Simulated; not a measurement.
FeTeAs:
```
FeTeAs
1.0
    6.20162     0.00000     0.00000
    0.00000     6.10227     0.00000
   -2.54583     0.00000     5.68247
Fe Te As
4 4 4
Direct
  0.28539   0.99064   0.29223
  0.71461   0.00936   0.70777
  0.71461   0.49064   0.20777
  0.28539   0.50936   0.79223
  0.15359   0.37156   0.36582
  0.84641   0.62844   0.63418
  0.84641   0.87156   0.13418
  0.15359   0.12844   0.86582
  0.35696   0.64778   0.16242
  0.64304   0.35222   0.83758
  0.64304   0.14778   0.33758
  0.35696   0.85222   0.66242
```

Relaxed with r²SCAN.

Problem. Give charges and volumes of the independent atoms from Bader basins, DFT-r²SCAN with PAW potentials.

Solution. 

```
atom  Bader charge (e)  Bader volume (Å³)
----  ----------------  -----------------
Fe1              +0.27               11.3
Te5              -0.07               23.9
As9              -0.20               18.6
```

Space group P2_1/c. The first step of the workflow began from a Materials Project structure, measured or hypothetical; the Crystallography Open Database copy checked does not list it. Whether it is the stable phase at ambient conditions was not checked. The cell was relaxed with r²SCAN under the symmetry of its start; its stability against distortions is not shown here. No spin polarisation was allowed. Spin–orbit coupling is left out wherever it is not named.

Potentials: the later of the program's two PAW sets.
